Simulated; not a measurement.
Input:

Input:
```yaml
crystal:
  lattice:
    - [0.0, 3.5384724264, 3.5384724264]
    - [3.5384724264, 0.0, 3.5384724264]
    - [3.5384724264, 3.5384724264, 0.0]
  atoms:
    - { symbol: Cs, position: [0.0, 0.0, 0.0] }
    - { symbol: Cl, position: [0.5, 0.5, 0.5] }
kpoints:
  mp_grid: { grid: [7, 7, 7] }
basis: { xc_grid: 2 }
hamiltonian:
  xc: pbe
  pseudopotentials: { kind: paw }
scf:
  occupations: { method: fixed }
checkpoint: { read: static.run }
output: { bader: true, populations: true }
```

Output (shortened):

```
Pseudopotential: Cs, paw, valence charge 9
Pseudopotential: Cl, paw, valence charge 7
Functional definition: PBE
Crystal: 2 atoms, lattice volume = 88.609 Å³
Basis set: ecut = 420 eV, 1759 PW (Γ), exchange–correlation on 72×72×72 points (8 copies of the dense FFT grid, shifted against one another)
Bands: 12, of which v1, the nominal top of the filled ones, is band 8 counted from 1 (7 counted from 0)
Symmetry: 48 space group operations
Space group: Fm-3m (ITA 225), of the structure as read, at distance tolerance 4.5e-5 Å
k-points: 20 of 343
Stability of the state it starts from, as read at its close in the unpolarized treatment …
iter 1 solved again at ethr=6.06e-7 eV; its pass at ethr=3.10e-3 eV (dr2=9.70e-5 eV) is discarded
SCF iter   1: F=—  HF=-6754.229251 eV  |F-HF|=—  |Δ(HF+E_count)|=         —  Δρ=4.01e-7  dr2=1.74e-10  ethr=6.06e-7  ⟨swp⟩=3.1  Hψ=1980  notcnv=0  defer=38
preconditioner: auto → none
SCF iter   2: F=-6754.229251 eV  HF=-6754.229251 eV  |F-HF|=1.85e-10  |Δ(HF+E_count)|=   3.78e-9  Δρ=3.78e-7  dr2=2.37e-10  ethr=1.09e-12  ⟨swp⟩=9.1  Hψ=1438  notcnv=0
SCF 1 converged in 2 iterations: F = -6754.229251 eV  dr2 = 2.37e-10
SCF converged after 2 iterations
Free energy (F): -6754.229251 eV
Harris-Foulkes:  -6754.229251 eV  (|F-HF|=1.85e-10)
Internal energy: -6754.229251 eV  (E = F + TS)
E sigma→0 (E₀):  -6754.229251 eV
Fermi energy:    0.944249 eV
--- Per-component energies (eV) ---
  E_band       = -82.757356
  E_kinetic    = 303.992262
  E_local      = -546.541376  (includes V_loc(G=0)·N_el)
  E_nonlocal   = 58.512131
  E_hartree    = 184.242818
  E_xc         = -282.366714
  E_vxc        = -249.618643  (∫ρ·V_xc dr)
  E_paw        = -5725.997001  (= ΣΔE_a)
  E_vpaw       = -17.587697  (= ΣTr[D̂ρ^β])
  E_aug_tail   = 0.000089  (compensation charges beyond the density's cutoff)
  E_ewald      = -746.071461
  E_smearing   =  0.000000  (= −TS)
  E_closure    = 0.000000  (closes the sum)
  Σ components = -6754.229251   (vs F -6754.229251, Δ=0.00e0)
  [band-id]    e_kinetic+e_local+e_nonlocal+2·e_hartree+e_vxc+e_vpaw+e_augmentation_tail = -82.757599   (vs E_band -82.757356, Δ=-2.43e-4)
--- Band table (eV; the first three rows and the last of 20) ---
  k-point 0: bands = ["-18.0463", "-10.9077", "-4.7711", "-4.7711", "-4.7711", "0.9372", "0.9372", "0.9372", "5.7875", "7.9601", "7.9601", "7.9601"]
  k-point 1: bands = ["-18.0409", "-10.9169", "-4.7916", "-4.7735", "-4.7735", "0.8062", "0.8748", "0.8748", "6.1991", "7.8610", "8.1719", "8.1719"]
  k-point 2: bands = ["-18.0288", "-10.9378", "-4.8375", "-4.7788", "-4.7788", "0.5523", "0.7412", "0.7412", "7.1737", "7.8741", "8.7555", "8.7555"]
  k-point 19: bands = ["-18.0105", "-10.9273", "-5.0459", "-4.9784", "-4.8077", "0.5941", "0.8567", "0.9130", "7.5386", "8.1460", "8.9550", "10.0619"]
--- Löwdin populations: 2 sites ---
  site symbol       q [e]
     0     Cs      8.1915
     1     Cl      7.7405
  spilling = 0.004247 (of n_electrons = 16.000000)
--- Bader charges: 2 sites ---
  site symbol  charge [e]  shift [e]
     0     Cs      0.8474     0.0000
     1     Cl     -0.8474     0.0000
  shift: an alarm, by how much a part of what the PAW files miss would move the charge. Where it is large, compare
  with a run on PAW files of another source; a small one proves nothing
  estimated error of the sums over rays = 6.1e-5 e
```

Cost: roughly 10 core-seconds on shared cores.

The workflow started from a Materials Project entry (that database holds measured and hypothetical structures alike); the Crystallography Open Database files this formula in space group No. 225, but the cells were not matched. It is not the phase usual at ambient conditions (space group No. 221). The cell was relaxed with PBE under the symmetry of its start; phonons on a q-mesh show no instability. Spin–orbit coupling is left out wherever it is not named.

Potentials: the later of the program's two PAW sets.

The program is a plane-wave DFT code.
